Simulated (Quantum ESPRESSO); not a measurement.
Field gradients of GaP from a PBE PAW density (pw.x of a modified build of Quantum ESPRESSO, JTH datasets) with the all-electron reconstruction of Petrilli and co-workers, 20 Ha, k-mesh 7×7×7 through Γ:

```xyz
2
Lattice="0.0000 2.6986 2.7394 2.7394 0.0000 2.7394 2.7394 2.6986 0.0000" Properties=species:S:1:pos:R:3 pbc="T T T"
Ga     0.0000     0.0000     0.0000
P      1.3697     1.3493     1.3697
```
The cell was made here from a computed Materials Project entry: strained by -1 % along the cube axis and by +0.5 % across it, atoms relaxed (PBE without dispersion, pw.x of Quantum ESPRESSO, symmetry kept). The parent is GaP in F-43m. Stability against distortions was not tested.

Vzz is the sum of three terms, each taken along its main axis: the smooth valence density, the ions (nucleus and frozen core) with the augmentation charges of all other spheres, and the all-electron minus smooth density in the atom's own sphere. The split hangs on the datasets.  Cores are frozen. Against all-electron runs on small test molecules, this scheme's |Vzz| missed by −8 % on Ga.

```tsv
site	smooth valence density	ions and other spheres	own sphere	Vzz (a.u.)
Ga (atom 1)	0.004	-0.003	?	?
```

Q: Fill in the missing entries.

A: 
- Ga (atom 1), own sphere: 0.027
- Ga (atom 1), Vzz (a.u.): 0.028
